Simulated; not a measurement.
Relaxed candidate structures of VSb, calculated with spin polarisation allowed (parallel starting moments):

A. P6₃mc (No. 186), hP8; a = 4.370 Å, b = 4.370 Å, c = 10.382 Å, α = 90.00°, β = 90.00°, γ = 120.00°; Sb 2a (0.000, 0.000, 0.077); Sb 2b (0.333, 0.667, 0.301); V 2a (0.000, 0.000, 0.336); V 2b (0.667, 0.333, 0.412)

B. Fd-3m, origin choice 1 (No. 227), cF16, AFLOW prototype AB_cF16_227_a_b (B32, as in NaTl); a = b = c = 6.601 Å, α = β = γ = 90.00°; Sb 8a (0.000, 0.000, 0.000); V 8b (0.500, 0.500, 0.500)

C. P4/nmm, origin choice 1 (No. 129), tP4; a = 3.186 Å, b = 3.186 Å, c = 7.661 Å, α = 90.00°, β = 90.00°, γ = 90.00°; V 2c (0.000, 0.500, 0.425); Sb 2c (0.500, 0.000, 0.203)

D. P6₃/mmc (No. 194), hP4; a = b = 4.616 Å, c = 5.324 Å, α = β = 90.00°, γ = 120.00°; V 2d (0.667, 0.333, 0.250); Sb 2c (0.333, 0.667, 0.250)

Question: Put the candidates in order of energy per atom, lowest first, for PBEsol (plane waves to 420 eV, PAW, scalar-relativistic).

Answer: C (reference, the lowest among the structures calculated here), A (+0.29 eV/atom), B (+0.53 eV/atom), D (+0.56 eV/atom)

Question: Which candidates keep a magnetic moment?

Answer: A: no moment; B: no moment; C: no moment; D: ferromagnetic, net 0.96 μB/atom.

Each run could gain symmetry but not lose that of its start, so entries can be saddle points. All of these are generated cells (placed on structure types, drawn at random, substituted or restacked) that were not matched to a known phase here. Each structure is listed in the lowest spin state found for it. The real structure of this composition may not be among these, and whether this composition forms is not checked here. Energies are at zero temperature and pressure, without zero-point motion. Spin states reached: non-magnetic, ferromagnetic; non-magnetic ones ran without spin or lost their moments; spin orders were not searched systematically. Without a van der Waals term the distances between weakly bound units are poorly fixed.
